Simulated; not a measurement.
La₂CuO₄ (space group Cmce)

```
CELL_PARAMETERS angstrom
      2.63330    -6.50915     0.00000
      2.63330     6.50915     0.00000
      0.00000     0.00000     5.44465
ATOMIC_POSITIONS crystal
  La 0.36133 0.63867 0.98704
  La 0.63867 0.36133 0.01296
  La 0.13867 0.86133 0.48704
  La 0.86133 0.13867 0.51296
  Cu 0.00000 0.00000 0.00000
  Cu 0.50000 0.50000 0.50000
  O  0.25968 0.24032 0.75000
  O  0.74032 0.75968 0.25000
  O  0.24032 0.25968 0.25000
  O  0.75968 0.74032 0.75000
  O  0.81424 0.18576 0.94469
  O  0.18576 0.81424 0.05531
  O  0.68576 0.31424 0.44469
  O  0.31424 0.68576 0.55531
```

E(V) scan at fixed shape, V₀ the volume above. The atoms relax within the cell's symmetry.

Computed with PBEsol (plane waves to 420 eV, PAW, scalar-relativistic). k mesh 8×8×7 (Γ-centred), Fermi-Dirac smearing 0.05 eV. E stands for the smeared free energy. Compression counts positive. La2CuO4 is run without spin polarisation and with no Hubbard U. La2CuO4 was relaxed with its symmetry unable to fall. The zero of ΔE is the relaxed starting cell.

Task: Give the computed ΔE (kJ/mol of atoms) and P (GPa) at V/V₀ = 0.900, 0.920, 0.940, 0.980, 1.100.

Result: 
```tsv
V/V₀	ΔE (kJ/mol of atoms)	P (GPa)
0.900	6.9	19.1
0.920	4.2	14.3
0.940	2.3	10.0
0.980	0.2	2.9
1.100	4.5	-10.2
```

(A scan under strain: stresses follow from slopes of the energy per volume, elastic moduli from its curvatures.)
